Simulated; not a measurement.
The cell whose phonons are given is a generated cell of Pt: the first start was made by placing the elements on the sites of a structure type, and the end was not matched to a known phase here, so it may be hypothetical. Known forms of Pt include space group No. 225.

Phonons of a relaxed structure of Pt by density-functional perturbation theory (low response-accuracy setting, no LO–TO term) at Γ and zone-boundary points with q components 0 or ½ of the primitive reciprocal vectors. Calculation: PBEsol (plane waves to 420 eV, PAW, scalar-relativistic). Γ-centred k-mesh 16×16×8, Fermi–Dirac smearing 0.05 eV. The values are rounded to 5 cm⁻¹; in metals and narrow-gap cells they move by 10 % and more with mesh and smearing.

```
CELL_PARAMETERS angstrom
      2.72779     0.00000     0.00000
     -1.36390     2.36234     0.00000
      0.00000     0.00000     4.69806
ATOMIC_POSITIONS crystal
  Pt 0.33333 0.66667 0.25000
  Pt 0.66667 0.33333 0.75000
```

Space group P6₃/mmc (No. 194), hcp (Mg type).

```
q            wavenumbers (cm⁻¹; i marks imaginary)
-----------  -------------------------------------
Γ                            20i (×2), 0 (×3), 180
M (½, 0, 0)            70, 100, 110, 125, 170, 190
A (0, 0, ½)                       5 (×4), 130 (×2)
L (½, 0, ½)                     105 (×4), 185 (×2)
```

Weak imaginary modes at Γ (20i cm⁻¹); so soft a mode may come from the coarse k-mesh, and no lower structure confirms it here. The near-zero modes at A are just as uncertain, even in whether they are real or imaginary.

Following the mode at Γ (one member of a degenerate set): The pattern moves Pt by 1.00 (largest amplitude of each element, relative to the largest of all) and lowers the symmetry to Cmcm (No. 63) in a cell of 2 atoms. On relaxation it returns to the parent structure, P6₃/mmc (No. 194); volume 0.0 %.

The calculations were run without spin polarisation.
